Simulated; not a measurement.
NiO:
```cif
data_Ni2O2
_chemical_formula_sum 'Ni2 O2'
_space_group_name_H-M_alt 'P 1'
_space_group_IT_number 1
_cell_length_a 5.11564
_cell_length_b 5.11564
_cell_length_c 5.11564
_cell_angle_alpha 33.761
_cell_angle_beta 33.761
_cell_angle_gamma 33.761
loop_
_space_group_symop_operation_xyz
  'x, y, z'
loop_
_atom_site_label
_atom_site_type_symbol
_atom_site_fract_x
_atom_site_fract_y
_atom_site_fract_z
_atom_site_occupancy
Ni1 Ni 0.00000 0.00000 0.00000 1
O1 O 0.75000 0.75000 0.75000 1
Ni2 Ni 0.50000 0.50000 0.50000 1
O2 O 0.25000 0.25000 0.25000 1
```
Starting moments (μB, in the order of the atoms Ni O Ni O): 1.3 0.0 -1.3 0.0.

Relaxed with PBE.

Which orbitals make up the states near the band edges at the PBE level (PAW)?

Top 1 eV of the valence band: Ni 3d 83 %, O 2p 15 %. Bottom 1 eV of the conduction band: Ni 3d 74 %, O 2p 22 %. Projections are on Löwdin-orthogonalised atomic valence shells; empty p or d shells of many metals are not among them.

Tabulate the density of states.

States/eV per cell of 4 atoms, in 0.25 eV bins, energy from the valence-band maximum.

```csv
E (eV),total,Ni 3d,O 2p,Ni 4s
-7.62,0.00,0.00,0.00,0.00
-7.37,0.29,0.04,0.18,0.06
-7.12,0.76,0.11,0.49,0.14
-6.87,1.20,0.18,0.79,0.21
-6.62,2.08,0.33,1.40,0.33
-6.37,3.82,0.60,2.63,0.50
-6.12,3.76,0.45,2.87,0.32
-5.87,1.83,0.25,1.37,0.14
-5.62,0.89,0.16,0.62,0.07
-5.37,2.21,0.46,1.61,0.06
-5.12,3.54,1.01,2.38,0.05
-4.87,6.68,2.55,3.99,0.05
-4.62,6.81,2.58,4.12,0.03
-4.37,3.58,1.09,2.40,0.03
-4.12,3.10,0.81,2.21,0.02
-3.87,3.21,0.77,2.38,0.01
-3.62,2.23,0.53,1.65,0.01
-3.37,0.99,0.28,0.69,0.00
-3.12,0.56,0.16,0.39,0.00
-2.87,0.31,0.08,0.22,0.00
-2.62,0.16,0.05,0.11,0.00
-2.37,0.39,0.34,0.05,0.00
-2.12,0.99,0.88,0.09,0.00
-1.87,3.05,2.81,0.20,0.01
-1.62,4.12,3.80,0.28,0.01
-1.37,9.07,8.22,0.70,0.06
-1.12,8.32,7.37,0.81,0.05
-0.87,9.08,7.58,1.28,0.09
-0.62,7.80,6.22,1.39,0.06
-0.37,8.57,7.04,1.34,0.07
-0.12,12.60,10.64,1.83,0.06
0.13,0.00,0.00,0.00,0.00
0.38,0.00,0.00,0.00,0.00
0.63,0.00,0.00,0.00,0.00
0.88,0.03,0.03,0.00,0.00
1.13,0.82,0.63,0.10,0.04
1.38,4.15,3.19,0.70,0.12
1.63,5.32,3.94,1.21,0.03
1.88,4.31,3.00,1.23,0.01
2.13,1.37,0.91,0.43,0.00
2.38,0.02,0.00,0.00,0.01
2.63,0.04,0.00,0.00,0.02
2.88,0.05,0.00,0.01,0.03
3.13,0.07,0.00,0.01,0.04
3.38,0.08,0.00,0.01,0.04
3.63,0.10,0.00,0.02,0.05
3.88,0.12,0.00,0.02,0.06
4.13,0.14,0.00,0.03,0.08
4.38,0.17,0.00,0.04,0.09
4.63,0.20,0.00,0.04,0.11
4.88,0.23,0.00,0.05,0.13
5.13,0.26,0.01,0.06,0.15
5.38,0.32,0.01,0.07,0.18
5.63,0.38,0.01,0.09,0.21
```

Space group R-3m (nearly rock salt). The cell lies within 0.08 Å of space group Fm-3m (rock salt), so the lower symmetry may be a remainder of the relaxation or due to the spin order. The cell was relaxed with PBE under the symmetry of its start, as lowered by the spin order. Magnetic state: antiferromagnetic, chosen from 3 collinear starts compared on coarse meshes (ties went to the first, and starts can fall back to one state), not a proven ground state. Textbook magnetic order: antiferromagnetic. No Hubbard U is applied.

Potentials: the later of the program's two PAW sets.
